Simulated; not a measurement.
GdCu:
```yaml
crystal:
  lattice:
    - [3.48839, 0.00000, 0.00000]
    - [0.00000, 3.48839, 0.00000]
    - [0.00000, 0.00000, 3.48839]
  atoms:
    - { symbol: Gd, position: [0.50000, 0.50000, 0.50000], spin: 7.3 }
    - { symbol: Cu, position: [0.00000, 0.00000, 0.00000], spin: 0.0 }
```

Relaxed with r²SCAN. Special points in fractions of this cell's reciprocal vectors: Γ (0.000, 0.000, 0.000); X (0.000, 0.500, 0.000); M (0.500, 0.500, 0.000); R (0.500, 0.500, 0.500).

Q: List the band energies nearest the Fermi level at these points for plane-wave PAW r²SCAN.

A: In eV from the Fermi level; about four levels below and three above (degenerate sets whole), none deeper than 8.9 eV; points with the same levels are listed once.

```tsv
k	below	above
Γ ↑	-3.83 -3.83 -2.97 -2.97 -2.97	0.14 0.14 4.84 4.84 4.84
X ↑	-2.97 -2.97 -2.83 -2.14 -0.04	1.49 1.49 4.83
M ↑	-3.28 -3.28 -2.69 -2.26	0.67 0.72 0.72
R ↑	-2.68 -2.68 -2.20 -2.20 -2.20	1.75 6.47 6.47
Γ ↓	-3.69 -3.69 -2.99 -2.99 -2.99	1.08 1.08 1.56 1.56 1.56
X ↓	-3.04 -3.04 -2.94 -2.72 -2.03	1.14 1.52 1.58
M ↓	-3.26 -3.26 -2.67 -2.12	0.76 0.76 1.57
R ↓	-2.66 -2.66 -1.64 -1.64 -1.64	0.35 1.61 1.61 1.61
```

Space group Pm-3m (CsCl type). The workflow started from an entry of the Crystallography Open Database (COD). Its standing as an ambient phase is unchecked. The cell was relaxed with r²SCAN under the symmetry of its start; its stability against distortions is not shown here. The final state is ferromagnetic, the only order run, not a proven ground state. Caveat: open 4f shells can settle in a state that is not the lowest. Other orbital occupations within this spin state were not tried. No Hubbard U is applied. Scalar-relativistic: spin–orbit coupling is off unless named, which matters more the heavier the elements.

Potentials: the later of the program's two PAW sets.
